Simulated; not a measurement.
Input:

FeBiO3:
```cif
data_BiFeO3
_chemical_formula_sum 'Fe1 O3 Bi1'
_space_group_name_H-M_alt 'P 1'
_space_group_IT_number 1
_cell_length_a 3.86521
_cell_length_b 3.86521
_cell_length_c 3.86521
_cell_angle_alpha 90.000
_cell_angle_beta 90.000
_cell_angle_gamma 90.000
loop_
_space_group_symop_operation_xyz
  'x, y, z'
loop_
_atom_site_label
_atom_site_type_symbol
_atom_site_fract_x
_atom_site_fract_y
_atom_site_fract_z
_atom_site_occupancy
Fe1 Fe 0.50000 0.50000 0.50000 1
O1 O 0.50000 0.50000 0.00000 1
O2 O 0.00000 0.50000 0.50000 1
O3 O 0.50000 0.00000 0.50000 1
Bi1 Bi 0.00000 0.00000 0.00000 1
```
Starting moments (μB, in the order of the atoms Fe O O O Bi): 2.8 0.1 0.1 0.1 0.0.

This is the PBE-relaxed structure.

Question: All from PBE (plane waves, PAW), unless another level is named. Give the electronic character.

Answer: metallic (no gap).

Question: What about the density of states at the Fermi level?

Answer: 0.44 states/eV per atom (mean over ±0.08 eV).

Question: What about the formation energy from the elements (no fitted shifts)?

Answer: -1.02 eV/atom.

Space group Pm-3m (cubic perovskite). The workflow started from an entry of the Crystallography Open Database (COD); the relaxed space group is not among those it files for this formula. It is not the phase usual at ambient conditions (space group No. 161). The PBE relaxation kept the symmetry of its start; whether a distortion lowers the energy is not shown. Spin order of the final state: ferromagnetic, chosen from 4 collinear starts compared on coarse meshes (ties went to the first, and starts can fall back to one state), not a proven ground state. No Hubbard U is applied. The compound may be a true metal, but semilocal functionals without U, or a wrong spin order, can also close a gap. The references are the lowest solids computed at this level, not always the standard phases (solids in place of the gases). Spin–orbit coupling is left out wherever it is not named.

Potentials: the later of the program's two PAW sets.
